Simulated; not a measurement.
## From a trial cell to the properties of Ra3Rh in the antiAuCu3 structure

Method: PBEsol, scalar-relativistic; no spin polarisation; PAW, 600 eV, 6×6×6 k-mesh, Gaussian smearing of 0.05 eV. The datasets are the program's generated set soft_2.

The structure was built from a prototype; whether the compound forms in it isn't claimed.

The start:

```xyz
4
Lattice="5.8616 0.0000 0.0000 0.0000 5.8616 0.0000 0.0000 0.0000 5.8616" Properties=species:S:1:pos:R:3 pbc="T T T"
Ra    0.0000    2.9308    2.9308
Ra    2.9308    2.9308    0.0000
Ra    2.9308    0.0000    2.9308
Rh    0.0000    0.0000    0.0000
```

The steps in volume:

| run | level | k-mesh | kind | V (Å³/atom) | P (GPa) | E − E(final) (meV/atom) | gap on the mesh (eV) |
| --- | --- | --- | --- | --- | --- | --- | --- |
| 1 | PBEsol | 6×6×6 | fixed cell | 50.35 | -3.1 | 125.4 | metal |
| 2 | PBEsol | 6×6×6 | fixed cell | 49.32 | -3.0 | 106.1 | metal |
| 3 | PBEsol | 6×6×6 | fixed cell | 46.85 | -2.7 | 62.5 | metal |
| 4 | PBEsol | 6×6×6 | fixed cell | 44.51 | -2.2 | 26.9 | metal |
| 5 | PBEsol | 6×6×6 | fixed cell | 42.29 | -1.6 | 0.0 | metal |

At this volume the pressure is -1.6 GPa, so the search was stopped short, and this level's equilibrium lies at a smaller volume.

The final structure (symmetry read at 0.01 Å). The structure is cubic, space group Pm-3m (No. 221). The conventional cell has a = 5.530 Å, b = 5.530 Å, c = 5.530 Å, α = 90.00°, β = 90.00°, γ = 90.00°. Ra (site symmetry 4/mmm) has 8 Ra at 3.91 Å and 4 Rh at 3.91 Å as nearest neighbours. Rh (site symmetry m-3m) has 12 Ra at 3.91 Å as nearest neighbours. (Shells end 15 % past the nearest neighbour.)

At the final geometry the gap, band path included, is zero (metallic). The runs in the table took roughly 2.9 core-minutes.

**Reading the result.**

The calculation's cell holds 77 valence electrons, an odd number. Without magnetic order each band takes two, so one stays part-filled and the crystal must be a metal. (Only strong correlation, outside this picture, could make a Mott insulator of it.)

Spin–orbit coupling, which matters for such heavy elements, is left out.
